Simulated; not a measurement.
Values for one crystal, relaxed and computed with PBE (plane waves, PAW); other levels are named.

```yaml
volume_per_atom: 13.90 Å³
electronic_character: metallic (no gap)
Formation energy from the elements (no fitted shifts): 1.38 eV/atom
Pressure derivative B′: 4.6
Bulk modulus (Birch–Murnaghan fit): 223 GPa
Density of states at the Fermi level: 0.67 states/eV per atom (mean over ±0.08 eV)
```

**Question.** Which of these materials gives this?
(A) GaNi3N, anti-perovskite
(B) OsN3, ReO3 type
(C) OsC, CsCl type
(D) CdInNO, P3m1 (In on 1b, Cd on 1c, O on 1b, N on 1c)

**Answer.** B, OsN3, ReO3 type

Space group Pm-3m (ReO3 type). The start of the workflow was typed in or built on a structure type; neither database checked (COD, Materials Project) lists it. Whether it is the stable phase at ambient conditions was not checked. The PBE relaxation kept the symmetry of its start; whether a distortion lowers the energy is not shown. The workflow began spin-polarised and lost its moments. The cell computed holds one magnetic atom, so no antiferromagnetic order was within reach. Its formation energy is positive at this level, so the cell may be metastable or incomplete. The references are the lowest solids computed at this level, not always the standard phases (solids in place of the gases). Spin–orbit coupling is left out wherever it is not named.

Potentials: the earlier of the program's two PAW sets.
